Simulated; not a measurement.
# CmPd, relaxed from a CuAu-type start to space group Pm-3m (read at 0.02 Å)

Computed with an electronic-structure code (plane waves, PAW, 420 eV cutoff): LDA, scalar-relativistic, collinear spin, Γ-centred 10×10×10 mesh, 0.05 eV Gaussian smearing. The datasets are the program's generated set soft_2.

```
Cm Pd
1.0
     3.45024    0.00000    0.00000
     0.00000    3.45024    0.00000
     0.00000    0.00000    3.44262
Cm Pd
1 1
Direct
  0.00000 0.00000 0.00000
  0.50000 0.50000 0.50000
```

The start was a prototype's sites filled with these elements, not a measured cell.

Magnetic state: ferromagnetic, site spin moments Cm 6.61; Pd 0.08 μB.

**Question.** Which orbitals carry the states at the Fermi level, and how many states are there?

**Answer.** Within 0.1 eV of it: Cm 6d 47 %, Cm 5f 32 %, Pd 4d 12 % (shares among the projected shells; no valence p shell of Cm is among them; no valence p shell of Pd is among them). The density of states at the Fermi level is about 1.8 states/eV per cell, averaged over 0.3 eV.

Density of states (tetrahedra, averaged over 0.4 eV; states/eV per cell of 2 atoms; energy in eV from the Fermi level; projections on Löwdin-orthogonalised atomic orbitals, summed over sites):

```
    E  total  Cm 5f up  Cm 5f down  Pd 4d up  Pd 4d down  Cm 6d up
-6.45    0.1       0.0         0.0       0.0         0.0       0.0
-6.05    0.1       0.0         0.0       0.0         0.0       0.0
-5.65    0.2       0.0         0.0       0.0         0.0       0.0
-5.25    0.3       0.0         0.0       0.0         0.0       0.0
-4.85    1.8       0.1         0.0       0.9         0.1       0.3
-4.45    4.4       0.3         0.0       1.7         1.2       0.4
-4.05    4.6       0.2         0.1       1.5         1.9       0.4
-3.65    7.5       0.9         0.0       3.3         2.3       0.3
-3.25    6.2       1.1         0.1       0.9         3.4       0.2
-2.85    6.4       4.4         0.0       0.4         1.2       0.1
-2.45   10.1       8.0         0.0       1.1         0.6       0.1
-2.05    3.2       1.9         0.0       0.8         0.1       0.1
-1.65    1.4       0.3         0.0       0.3         0.1       0.2
-1.25    1.3       0.1         0.1       0.3         0.2       0.3
-0.85    0.5       0.0         0.1       0.0         0.0       0.1
-0.45    1.1       0.0         0.1       0.1         0.1       0.3
-0.05    1.7       0.0         0.5       0.1         0.1       0.5
 0.35    3.0       0.0         1.6       0.1         0.1       0.6
 0.75    9.3       0.0         7.5       0.1         0.2       0.6
 1.15    7.1       0.0         5.6       0.1         0.2       0.8
 1.55    2.3       0.0         0.9       0.1         0.1       0.5
 1.95    1.8       0.0         0.2       0.0         0.1       0.5
 2.35    2.0       0.0         0.1       0.1         0.1       0.8
 2.75    1.0       0.0         0.0       0.0         0.0       0.4
 3.15    1.5       0.0         0.1       0.0         0.0       0.5
 3.55    1.3       0.0         0.1       0.0         0.0       0.4
 3.95    1.0       0.0         0.0       0.0         0.0       0.3
```

Without a U the 5f levels of Cm lie too near the Fermi level, so their share of the states there, and what hangs on it, is overstated. No spin–orbit coupling, a notable omission for heavy elements. The run wasn't fully tested for a lower electronic state. Site moments are of spin, integrated over atomic spheres. No antiparallel order was tried.

Time and hardware: the run behind this (2 atoms in its input, 2 SCF iterations) took 14 s of wall time on 4 threads (processor not recorded). The program was a development build.
